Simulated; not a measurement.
Geometry optimisation: input, command and trajectory.

```yaml
crystal:
  lattice:
    - [0.0, 3.5884849507, 3.5884849507]
    - [3.5884849507, 0.0, 3.5884849507]
    - [3.5884849507, 3.5884849507, 0.0]
  atoms:
    - { symbol: Mo, position: [0.625, 0.625, 0.625] }
    - { symbol: Mo, position: [0.125, 0.625, 0.625] }
    - { symbol: Mo, position: [0.625, 0.625, 0.125] }
    - { symbol: Mo, position: [0.625, 0.125, 0.625] }
    - { symbol: Rh, position: [0.0, 0.0, 0.0] }
    - { symbol: Rh, position: [0.25, 0.25, 0.25] }
basis:
  ecutwfc: 420
kpoints:
  mp_grid: { grid: [4, 4, 4] }
hamiltonian:
  xc: pbe
scf:
  occupations: { method: gaussian, width: 0.1 }
  lower_state_search: "off"
output:
  forces: true
  stress: true
  eigenvalues: true
relax:
  adjacent_minimum: "off"
  f_tol: 0.04
  max_steps: 70
  cell: { stress_tol: 0.4 }
```

```bash
dft run input.yaml --threads 1 --pin off --max-ram 2560MiB --backend cpu --events-out ev --progress --plain --runs-dir out
```

Level of theory: DFT PBE, scalar-relativistic, plane waves, PAW.

Of 5 frames 5 are shown, positions in Å and forces in eV/Å; the SCF threshold varies from step to step. Steps run on the plane waves of an earlier cell, with a Pulay correction in the pressure. The basis is chosen afresh for the last frame, the zero of the energies, and at times for earlier ones too; energy and pressure step there, also at an unchanged geometry. The mark taken_back stands on steps that the optimiser undid.

```xyz
6
Lattice="0.0000 3.5885 3.5885 3.5885 0.0000 3.5885 3.5885 3.5885 0.0000" Properties=species:S:1:pos:R:3:forces:R:3 pbc="T T T" step=1 free_energy_over_end_meV_per_atom=9.90 pressure_GPa=7.10
Mo    4.4856    4.4856    4.4856    0.0000    0.0000    0.0000
Mo    4.4856    2.6914    2.6914    0.0000    0.0000    0.0000
Mo    2.6914    2.6914    4.4856    0.0000    0.0000    0.0000
Mo    2.6914    4.4856    2.6914    0.0000    0.0000    0.0000
Rh    0.0000    0.0000    0.0000    0.0000    0.0000    0.0000
Rh    1.7942    1.7942    1.7942    0.0000    0.0000    0.0000
6
Lattice="0.0000 3.6661 3.6661 3.6661 0.0000 3.6661 3.6661 3.6661 0.0000" Properties=species:S:1:pos:R:3:forces:R:3 pbc="T T T" step=2 free_energy_over_end_meV_per_atom=13.63 pressure_GPa=-7.30 taken_back
Mo    4.5827    4.5827    4.5827    0.0000    0.0000    0.0000
Mo    4.5827    2.7496    2.7496    0.0000    0.0000    0.0000
Mo    2.7496    2.7496    4.5827    0.0000    0.0000    0.0000
Mo    2.7496    4.5827    2.7496    0.0000    0.0000    0.0000
Rh    0.0000    0.0000    0.0000    0.0000    0.0000    0.0000
Rh    1.8331    1.8331    1.8331    0.0000    0.0000    0.0000
6
Lattice="0.0000 3.6259 3.6259 3.6259 0.0000 3.6259 3.6259 3.6259 0.0000" Properties=species:S:1:pos:R:3:forces:R:3 pbc="T T T" step=3 free_energy_over_end_meV_per_atom=0.23 pressure_GPa=-0.40
Mo    4.5324    4.5324    4.5324    0.0000    0.0000    0.0000
Mo    4.5324    2.7195    2.7195    0.0000    0.0000    0.0000
Mo    2.7195    2.7195    4.5324    0.0000    0.0000    0.0000
Mo    2.7195    4.5324    2.7195    0.0000    0.0000    0.0000
Rh    0.0000    0.0000    0.0000    0.0000    0.0000    0.0000
Rh    1.8130    1.8130    1.8130    0.0000    0.0000    0.0000
6
Lattice="0.0000 3.6238 3.6238 3.6238 0.0000 3.6238 3.6238 3.6238 0.0000" Properties=species:S:1:pos:R:3:forces:R:3 pbc="T T T" step=4 free_energy_over_end_meV_per_atom=0.18 pressure_GPa=0.00
Mo    4.5298    4.5298    4.5298    0.0000    0.0000    0.0000
Mo    4.5298    2.7179    2.7179    0.0000    0.0000    0.0000
Mo    2.7179    2.7179    4.5298    0.0000    0.0000    0.0000
Mo    2.7179    4.5298    2.7179    0.0000    0.0000    0.0000
Rh    0.0000    0.0000    0.0000    0.0000    0.0000    0.0000
Rh    1.8119    1.8119    1.8119    0.0000    0.0000    0.0000
6
Lattice="0.0000 3.6238 3.6238 3.6238 0.0000 3.6238 3.6238 3.6238 0.0000" Properties=species:S:1:pos:R:3:forces:R:3 pbc="T T T" step=5 free_energy_over_end_meV_per_atom=0.00 pressure_GPa=-0.01
Mo    4.5298    4.5298    4.5298    0.0000    0.0000    0.0000
Mo    4.5298    2.7179    2.7179    0.0000    0.0000    0.0000
Mo    2.7179    2.7179    4.5298    0.0000    0.0000    0.0000
Mo    2.7179    4.5298    2.7179    0.0000    0.0000    0.0000
Rh    0.0000    0.0000    0.0000    0.0000    0.0000    0.0000
Rh    1.8119    1.8119    1.8119    0.0000    0.0000    0.0000
```

The start puts this composition into another compound's structure type, which needn't suit it. At the end the space group is Fd-3m (tolerance 0.05 Å).

Time: 24 s on 1 thread of Arm Neoverse N1, on a shared host, peak memory 0.37 GiB.

The k mesh is coarse.